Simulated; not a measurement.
Data:

ZrSi2 (C49 type, space group Cmcm)

```
ZrSi2
1.0
    1.85229    -7.39763     0.00000
    1.85229     7.39763     0.00000
    0.00000     0.00000     3.67900
Si Zr
4 2
Direct
  0.94686   0.05314   0.75000
  0.05314   0.94686   0.25000
  0.24979   0.75021   0.75000
  0.75021   0.24979   0.25000
  0.60539   0.39461   0.75000
  0.39461   0.60539   0.25000
```

In this cell atom 2 (Si, nearest neighbour Si at 2.420 Å; its periodic images, 3.7 Å or more away, move with it) is moved by s towards the nearest neighbour, unit vector (0.000, 0.650, 0.760); all other atoms and the cell stay fixed.

Computed with PBE (plane waves to 420 eV, PAW, scalar-relativistic). k mesh 10×10×10 (Γ-centred), Fermi-Dirac smearing 0.05 eV. Energies are smeared free energies. With partly filled bands, energies and forces of such displacements shift with the k mesh and the smearing. Relaxed ZrSi2 has the space group of a phase filed in the COD or a table of measured cells, and wasn't matched to it further. The PAW data are the program's earlier set. ZrSi2 is run without spin polarisation. ZrSi2 was relaxed with its symmetry unable to fall. ΔE is measured from the undisplaced structure.

The scan covers s from -0.480 to 0.480 Å in 11 points.

Problem. Is this a single well or a double well?

Solution. A single well with its minimum at or next to zero displacement.

Problem. Is the energy the same for displacements of ±0.480 Å, and if not, which side lies higher?

Solution. Not even: the positive side lies higher at ±0.480 Å. With its periodic images moving along, the atom's site symmetry in this cell is mm2.

Problem. What force acts on the atom along the line at s = -0.480 Å?

Solution. 4.29 eV/Å.

Problem. What is the energy change at s = 0.480 Å?

Solution. 1769 meV/cell.

Problem. What is the force constant k = d²E/ds² of this move at s = 0?

Solution. 10.7 eV/Å².

(For displaced atoms, the force is minus the slope of the energy, and its curvature is a force constant, which sets phonon frequencies.)
